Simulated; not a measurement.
Bi:
```
CELL_PARAMETERS angstrom
      2.26234     1.30616     3.88375
     -2.26234     1.30616     3.88375
      0.00000    -2.61232     3.88375
ATOMIC_POSITIONS crystal
  Bi 0.23664 0.23664 0.23664
  Bi 0.76336 0.76336 0.76336
```

Relaxed with PBEsol. Special points in fractions of this cell's reciprocal vectors: Γ (0.000, 0.000, 0.000); T (0.500, 0.500, 0.500); H2 (0.758, 0.242, 0.500); H0 (0.500, -0.242, 0.242); L (0.500, 0.000, 0.000); S0 (0.371, -0.371, 0.000); S2 (0.629, 0.000, 0.371); F (0.500, 0.000, 0.500).

List the band energies nearest the Fermi level at these points for DFT-PBEsol with PAW potentials.

In eV from the Fermi level; about four levels below and three above (degenerate sets whole), none deeper than 8.9 eV; points with the same levels are listed once.

```
k                     below           above
--  -----------------------  --------------
Γ   -7.39 -1.51 -1.24 -1.24  2.73 3.05 3.05
T         -0.85 -0.54 -0.54  0.53 0.53 0.58
H2        -4.20 -4.14 -0.31  0.67 5.08 5.09
L   -1.17 -1.04 -0.28 -0.26  0.38 0.81 7.65
S0        -4.51 -2.55 -2.54  3.08 3.17 4.61
F         -4.87 -3.13 -2.99  2.39 5.05 5.40
```

Space group R-3m (A7 (α-As type)). The PBEsol relaxation kept the symmetry of its start. The Fermi level of a semimetal is unsure by some 0.05 eV on such meshes. Scalar-relativistic: spin–orbit coupling is off unless named, which matters more the heavier the elements.

Potentials: the later of the program's two PAW sets.
